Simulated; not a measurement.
The following input was run with an electronic-structure code.

```yaml
crystal:
  lattice:
    - [3.6241918325, 0.0, 0.0]
    - [-1.8120959162, 3.1386421951, 0.0]
    - [0.0, 0.0, 9.8228290479]
  atoms:
    - { symbol: Sn, position: [0.33333333, 0.66666667, 0.3354172634] }
    - { symbol: Sn, position: [0.66666667, 0.33333333, 0.8354172634] }
    - { symbol: Cl, position: [0.33333333, 0.66666667, 0.0395837366] }
    - { symbol: Cl, position: [0.66666667, 0.33333333, 0.5395837366] }
basis:
  ecutwfc: 420
kpoints:
  mp_grid: { grid: [15, 15, 4] }
hamiltonian:
  xc: pbe
scf:
  occupations: { method: gaussian, width: 0.1 }
output:
  forces: true
  stress: true
  eigenvalues: true
  populations: true
```

Run as
```bash
dft run input.yaml --threads 1 --pin off --max-ram 1331MiB --backend cpu --events-out ev --progress --plain --runs-dir out
```

Level of theory: DFT PBE, scalar-relativistic, plane waves, PAW.

Part of what the program printed, abridged:

```
Pseudopotentials: kind: paw
Pseudopotential: Sn, paw, valence charge 14, recommended cutoff 420 eV (normal)
Pseudopotential: Cl, paw, valence charge 7, recommended cutoff 420 eV (normal)
Functional definition: PBE
Crystal: 4 atoms, lattice volume = 111.735 Å³
Basis set: ecut = 420 eV, 2157 PW (Γ), exchange–correlation on 50×50×144 points (8 copies of the dense FFT grid, shifted against one another)
Bands: 26, of which v1, the nominal top of the filled ones, is band 21 counted from 1 (20 counted from 0)
Symmetry: 12 space group operations
Space group: P63mc (ITA 186), of the structure as read, at distance tolerance 4.8e-5 Å
k-points: 81 of 900 (time reversal used)
Initial density: superposition of atomic densities (neutral atoms: chi_scale 0, normalization atom), corrected by the library's trained network
Initial wavefunctions: pseudopotential atomic-orbital guess
Functional: x = pbe(κ = 0.804, μ = 0.21951497), c = pbe(β = 0.06672455)
SCF iter   1: F=—  HF=-14209.278491 eV  |F-HF|=—  |Δ(HF+E_count)|=         —  Δρ=1.95e-3  dr2=1.13e-2  ethr=1.77e-3  ⟨swp⟩=6.4  Hψ=9905  notcnv=0
SCF iter   2: F=—  HF=-14209.275524 eV  |F-HF|=—  |Δ(HF+E_count)|=   2.97e-3  Δρ=7.93e-4  dr2=9.10e-4  ethr=2.70e-5  ⟨swp⟩=2.1  Hψ=3584  notcnv=0
SCF iter   3: F=—  HF=-14209.275520 eV  |F-HF|=—  |Δ(HF+E_count)|=   4.33e-6  Δρ=4.92e-4  dr2=4.86e-4  ethr=2.17e-6  ⟨swp⟩=2.0  Hψ=3754  notcnv=0
SCF iter   4: F=—  HF=-14209.275381 eV  |F-HF|=—  |Δ(HF+E_count)|=   1.39e-4  Δρ=1.33e-4  dr2=2.74e-5  ethr=1.16e-6  ⟨swp⟩=2.0  Hψ=3754  notcnv=0
SCF iter   5: F=—  HF=-14209.275372 eV  |F-HF|=—  |Δ(HF+E_count)|=   9.44e-6  Δρ=3.14e-5  dr2=1.20e-6  ethr=6.52e-8  ⟨swp⟩=2.0  Hψ=3750  notcnv=0
SCF iter   6: F=—  HF=-14209.275373 eV  |F-HF|=—  |Δ(HF+E_count)|=   1.00e-6  Δρ=9.25e-6  dr2=1.06e-7  ethr=2.86e-9  ⟨swp⟩=2.5  Hψ=3310  notcnv=0
SCF iter   7: F=-14209.275373 eV  HF=-14209.275373 eV  |F-HF|=2.84e-10  |Δ(HF+E_count)|=   5.53e-8  Δρ=2.40e-6  dr2=5.56e-9  ethr=2.38e-10  ⟨swp⟩=7.5  Hψ=8967  notcnv=0
SCF 1 converged in 7 iterations: F = -14209.275373 eV  dr2 = 5.56e-9
SCF converged after 7 iterations
Free energy (F): -14209.275373 eV
Harris-Foulkes:  -14209.275373 eV  (|F-HF|=2.84e-10)
Internal energy: -14209.267574 eV  (E = F + TS)
E sigma→0 (E₀):  -14209.271474 eV
Entropy (-TS):   -0.007798 eV (-1.950 meV/atom)
Fermi energy:    6.766262 eV
--- Per-component energies (eV) ---
  E_band       = -288.450739
  E_kinetic    = 690.883042
  E_local      = -2600.492856  (includes V_loc(G=0)·N_el)
  E_nonlocal   = -8.858220
  E_hartree    = 1379.161795
  E_xc         = -979.418294
  E_vxc        = -435.311351  (∫ρ·V_xc dr)
  E_paw        = -9584.206166  (= ΣΔE_a)
  E_vpaw       = -692.997242  (= ΣTr[D̂ρ^β])
  E_aug_tail   = 0.000182  (compensation charges beyond the density's cutoff)
  E_ewald      = -3106.337058
  E_smearing   = -0.007798  (= −TS)
--- Forces (eV/Å), atoms counted from 1 ---
  atom   1  Sn     0.00000000     0.00000000    -0.48240223
  atom   2  Sn     0.00000000     0.00000000    -0.48240223
  atom   3  Cl     0.00000000     0.00000000     0.48240848
  atom   4  Cl     0.00000000     0.00000000     0.48240848
--- Stress (GPa, compression-positive) ---
       -1.488695       0.000000       0.000000
        0.000000      -1.488695       0.000000
        0.000000       0.000000       4.588845
  P = ⅓ Tr σ = 0.5372 GPa (5.372 kbar)
--- Band table (eV; the first three rows and the last of 81) ---
  k-point 0: bands = ["-15.0504", "-15.0443", "-14.9808", "-14.9808", "-14.9803", "-14.9803", "-14.9624", "-14.9624", "-14.9624", "-14.9624", "-9.3082", "-9.2173", "-2.3337", "-0.9392", "1.5537", "3.9926", "3.9926", "4.0598", "4.0598", "4.7677", "7.4593", "9.8004", "11.6258", "11.6258", "12.0803", "12.0803"]
  k-point 1: bands = ["-15.0495", "-15.0452", "-14.9807", "-14.9807", "-14.9804", "-14.9804", "-14.9624", "-14.9624", "-14.9624", "-14.9624", "-9.2953", "-9.2311", "-2.1904", "-1.2536", "2.0380", "4.0023", "4.0023", "4.0498", "4.0498", "4.1705", "7.9845", "9.5444", "11.6865", "11.6865", "12.0068", "12.0068"]
  k-point 2: bands = ["-15.0473", "-15.0473", "-14.9805", "-14.9805", "-14.9805", "-14.9805", "-14.9624", "-14.9624", "-14.9624", "-14.9624", "-9.2637", "-9.2637", "-1.7908", "-1.7908", "3.0654", "3.0654", "4.0259", "4.0259", "4.0259", "4.0259", "8.8657", "8.8657", "11.8404", "11.8404", "11.8404", "11.8404"]
  k-point 80: bands = ["-15.0138", "-15.0138", "-15.0032", "-15.0032", "-15.0026", "-15.0026", "-14.9311", "-14.9311", "-14.9265", "-14.9265", "-8.6590", "-8.6590", "0.1967", "0.1967", "2.0068", "2.0068", "2.1292", "2.1292", "3.7889", "3.7889", "6.3458", "6.3458", "7.4468", "7.4468", "10.2219", "10.2219"]
--- Löwdin populations: 4 sites ---
  site symbol q [e]
     0     Sn     13.6305
     1     Sn     13.6305
     2     Cl      7.3007
     3     Cl      7.3007
  spilling = 0.003278 (of n_electrons = 42.000000)
```

The calculation finished and met its thresholds.

The PBE single point behind this (4 atoms in its input) took 47 s (wall time) on one thread (processor not recorded). The program was a development build.
